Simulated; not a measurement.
# Molecular dynamics of AuCu3-type PaIr₃

The computed numbers are results of PBEsol, scalar-relativistic (collinear spin) in a plane-wave PAW code at 420 eV, 2×2×4 k-mesh, Gaussian smearing of 0.05 eV; PAW files: the program's generated set soft_2.

The start was a prototype's sites filled with these elements; the Crystallography Open Database holds the compound in this structure.

A 2×2×1 supercell of the relaxed crystal (16 atoms) starts from its ideal positions with Maxwell–Boltzmann velocities for 600 K; NVT with a Langevin thermostat, time step 3.0 fs.

```xyz
16
Lattice="8.073 0.000 0.000 0.000 8.073 0.000 0.000 0.000 4.037" Properties=species:S:1:pos:R:3 pbc="T T T"
Pa    0.000    0.000    0.000
Ir    0.000    2.018    2.018
Ir    2.018    2.018    0.000
Ir    2.018    0.000    2.018
Pa    0.000    4.037    0.000
Ir    0.000    6.055    2.018
Ir    2.018    6.055    0.000
Ir    2.018    4.037    2.018
Pa    4.037    0.000    0.000
Ir    4.037    2.018    2.018
Ir    6.055    2.018    0.000
Ir    6.055    0.000    2.018
Pa    4.037    4.037    0.000
Ir    4.037    6.055    2.018
Ir    6.055    6.055    0.000
Ir    6.055    4.037    2.018
```

Starting moments (μB, in the order of the atoms): 0.05, 0.0, 0.0, 0.0, 0.05, 0.0, 0.0, 0.0, 0.05, 0.0, 0.0, 0.0, 0.05, 0.0, 0.0, 0.0.

Problem. How do temperature, potential energy and pressure develop over the first steps?

Solution. Kinetic energy flows into the lattice: the temperature goes from 562 K to a minimum of 246 K at 39 fs and stands at 424 K after 90 fs, with the potential energy 56 meV/atom over the start. Starting from the bottom of their wells, the modes swing together and trade kinetic for potential energy, and the thermostat adds or takes energy besides: kinetic plus potential energy has changed by 38 meV/atom at the last step. On so few atoms its random kicks make the temperature jump from step to step. The run is far too short for thermal averages. The temperature counts 3N degrees of freedom, and the pressure holds the kinetic part.

```
t (fs)  T (K)  E_pot − E_pot(0) (meV/atom)  P (GPa)  rms shift (Å)
   0.0    562                          0.0     0.83          0.000
   9.0    512                          4.0     0.94          0.023
  18.0    453                         15.3     1.32          0.043
  27.0    374                         30.1     1.80          0.061
  36.0    294                         44.3     2.29          0.076
  45.0    267                         52.9     2.62          0.086
  54.0    307                         57.0     2.85          0.093
  63.0    300                         60.2     3.00          0.098
  72.0    373                         59.7     3.07          0.100
  81.0    417                         57.4     3.00          0.100
  90.0    424                         56.3     2.93          0.102
```

Problem. At t = 78.0 fs the atoms stand as follows. Give the forces (eV/Å).
```xyz
16
Lattice="8.073 0.000 0.000 0.000 8.073 0.000 0.000 0.000 4.037" Properties=species:S:1:pos:R:3 pbc="T T T"
Pa    0.001   -0.005    0.033
Ir   -0.056    1.926    2.115
Ir    2.025    2.022   -0.007
Ir    2.034    0.037    1.901
Pa    0.032    3.932    0.035
Ir   -0.048    6.051    1.993
Ir    2.139    6.071   -0.053
Ir    1.993    4.039    1.981
Pa    4.121    0.080   -0.030
Ir    3.961    2.020    1.894
Ir    6.039    1.972    0.008
Ir    6.153    0.010    2.037
Pa    4.075    4.030   -0.039
Ir    4.016    5.977    1.920
Ir    6.023    5.986   -0.041
Ir    6.028    4.100    1.934
```

Solution. 
```tsv
atom	Fx	Fy	Fz
Pa1	0.65	-1.10	-0.57
Ir2	0.83	1.20	-0.86
Ir3	-0.19	-0.12	-0.61
Ir4	0.02	-0.89	1.20
Pa5	-0.38	1.68	-0.60
Ir6	1.01	-0.20	0.27
Ir7	-1.40	0.00	-0.21
Ir8	0.19	-0.04	0.32
Pa9	-1.14	-1.82	-0.52
Ir10	1.07	0.40	1.15
Ir11	0.31	0.79	-0.16
Ir12	-1.34	-0.61	-0.08
Pa13	-0.87	-0.12	-0.56
Ir14	0.36	1.25	0.66
Ir15	0.58	0.88	-0.19
Ir16	0.28	-1.29	0.75
```

It ran for 7.2 min on 8 threads of Arm Neoverse V2 (shared host), peak memory 2.2 GiB.

These numbers lack spin–orbit coupling. The starting moments died out; a magnetic state reached from other starts isn't excluded. The k-mesh is coarse, so small energy differences aren't converged.
